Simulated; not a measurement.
Relaxed-ion elastic tensor of Mo3Os (Cu3Au type, Pm-3m) in GPa (Voigt order), the unnamed program at the PBEsol level (PAW); density 13.18 g/cm³, 15.06 Å³ per atom.

```
357  270  270  0.0  0.0  0.0
270  357  270  0.0  0.0  0.0
270  270  357  0.0  0.0  0.0
0.0  0.0  0.0  132  0.0  0.0
0.0  0.0  0.0  0.0  132  0.0
0.0  0.0  0.0  0.0  0.0  132
```

Question: Is the crystal mechanically stable?

Answer: Yes: the smallest eigenvalue of C is 86.4 GPa.

Question: Work out the Voigt, Reuss and Hill averages.

Answer: K_V = 299, K_R = 299, K_H = 299; G_V = 96.2, G_R = 72.4, G_H = 84.3 GPa.

Question: Give Young's modulus, Poisson's ratio, Pugh's ratio and the universal anisotropy index.

Answer: E = 9KG/(3K + G) = 231 GPa; ν = 0.37; K/G = 3.55 (ductile by the Pugh limit of 1.75); A_U = 5G_V/G_R + K_V/K_R − 6 = 1.65.

Question: Estimate the sound speeds and the Debye temperature.

Answer: v_l = √((K + 4G/3)/ρ) = 5590 m/s, v_t = √(G/ρ) = 2530 m/s, mean 2850 m/s; Θ = (h/k)(3n/4πV)^(1/3) v_m = 344 K.

Question: Give the Zener ratio and Young's modulus along [100], [110] and [111].

Answer: A = 2C44/(C11 − C12) = 3.05; 1/E = S11 − 2(S11 − S12 − S44/2)Γ with Γ = 0, 1/4, 1/3 gives 124, 238, 344 GPa.

A made-up cell: these elements were put on the sites of a structure type; neither database checked (COD, Materials Project) lists it. COD files the formula under space group No. 223. Its standing as an ambient phase is unchecked. Symmetry was held in the PBEsol relaxation; its stability against distortions is not shown here. The run is not spin-polarised. As this level gives no gap, shear constants depend on the k-mesh and smearing (Fermi–Dirac, 0.1 eV here). Scalar-relativistic: spin–orbit coupling is off unless named, which matters more the heavier the elements.

Potentials: the earlier of the program's two PAW sets. The files were generated under PBE; for other functionals the program regenerates the frozen cores, and for LDA and PBEsol the local potential too.
